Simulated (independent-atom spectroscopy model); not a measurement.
Simulated: specular X-ray reflectivity by Parratt recursion with Névot-Croce roughness and Henke factors; no beam divergence or background; θ is the grazing angle of incidence, not 2θ. Photon energy 8047.8 eV (λ = 1.5406 Å).

Task: A film of SiO₂ lies on GaN (density 6.15 g/cm³, roughness 0.38 nm). What thickness, density and surface roughness give this curve?

```tsv
θ (°)	log₁₀ R
0.1	-0.01
0.15	-0.01
0.2	-0.03
0.25	-0.12
0.3	-0.06
0.35	-0.73
0.4	-1.39
0.45	-1.42
0.5	-1.88
0.55	-2.76
0.6	-2.34
0.65	-2.28
0.7	-2.74
0.75	-3.51
0.8	-2.91
0.85	-2.85
0.9	-3.31
0.95	-4.01
1	-3.37
1.05	-3.30
1.1	-3.74
1.15	-4.41
1.2	-3.77
1.25	-3.68
1.3	-4.09
1.35	-4.77
1.4	-4.14
1.45	-4.03
1.5	-4.40
1.55	-5.07
1.6	-4.49
1.65	-4.35
1.7	-4.68
1.75	-5.35
1.8	-4.82
1.85	-4.65
1.9	-4.95
1.95	-5.59
2	-5.15
2.05	-4.95
2.1	-5.21
2.15	-5.82
2.2	-5.46
2.25	-5.24
2.3	-5.46
2.35	-6.03
2.4	-5.77
2.45	-5.54
2.5	-5.71
2.55	-6.24
```

Result: The curve was made with thickness 21.6 nm, density 1.97 g/cm³ and roughness 0.47 nm. In a fit the fringe spacing fixes the thickness, the fringe contrast the density (the film is lighter than the substrate, whose critical angle can dominate), and the decay at high angle the roughness. Three successive clear minima on this grid, from 1.95° to 2.35°, give λ/(2Δsin θ) ≈ 22 nm without a refraction correction.
